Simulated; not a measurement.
BeS:
```xyz
2
Lattice="2.8947 0.0000 0.0000 0.0000 2.8947 0.0000 0.0000 0.0000 2.8947" Properties=species:S:1:pos:R:3 pbc="T T T"
Be     0.0000     0.0000     0.0000
S      1.4473     1.4473     1.4473
```

Relaxed with PBEsol. Special points in fractions of this cell's reciprocal vectors: Γ (0.000, 0.000, 0.000); X (0.000, 0.500, 0.000); M (0.500, 0.500, 0.000); R (0.500, 0.500, 0.500).

Q: List the band energies nearest the Fermi level at these points for the unnamed program at the PBEsol level (PAW).

A: In eV from the Fermi level; about four levels below and three above (degenerate sets whole), none deeper than 8.9 eV; … stands for higher levels left out; points with the same levels are listed once.

```
k                                below           above
-  -----------------------------------  --------------
Γ                    -1.56 -1.56 -1.56  2.20 4.98 4.98
X                                -8.80  0.28 0.28 3.89
M                    -6.99 -6.99 -1.67  1.35 8.16 8.16
R  -4.49 -4.49 -4.49 -0.55 -0.55 -0.55               …
```

Space group Pm-3m (CsCl type). The cell is a constructed one: a structure type filled with these elements; neither database checked (COD, Materials Project) lists it. COD files the formula under space group No. 216, so this cell is another polymorph or a model. Its standing as an ambient phase is unchecked. Symmetry was held in the PBEsol relaxation. At this level the phase is dynamically unstable (imaginary phonons).

Potentials: the earlier of the program's two PAW sets. The files were generated under PBE; for other functionals the program regenerates the frozen cores, and for LDA and PBEsol the local potential too.
